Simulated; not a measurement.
Given:

KMgF3:
```cif
data_F3KMg
_chemical_formula_sum 'K1 Mg1 F3'
_space_group_name_H-M_alt 'Pm-3m'
_space_group_IT_number 221
_space_group_name_Hall '-P 4 2 3'
_cell_length_a 3.90846
_cell_length_b 3.90846
_cell_length_c 3.90846
_cell_angle_alpha 90.000
_cell_angle_beta 90.000
_cell_angle_gamma 90.000
loop_
_atom_site_label
_atom_site_type_symbol
_atom_site_symmetry_multiplicity
_atom_site_Wyckoff_symbol
_atom_site_fract_x
_atom_site_fract_y
_atom_site_fract_z
_atom_site_occupancy
K1 K 1 b 0.50000 0.50000 0.50000 1
Mg1 Mg 1 a 0.00000 0.00000 0.00000 1
F1 F 3 d 0.00000 0.00000 0.50000 1
```

This is the LDA-relaxed structure.

All from LDA in a plane-wave PAW code, unless another level is named. Estimate the electronic dielectric constant ε∞ (DFPT).

2.16.

And the Born charges (a third of the trace)?

K +1.19, Mg +1.99, F -1.06 e.

Next, the static dielectric constant ε0 (ions relaxed, cell fixed)?

6.62.

The cell was relaxed with LDA under the symmetry of its start; phonons on a q-mesh show no instability.

Potentials: the later of the program's two PAW sets.
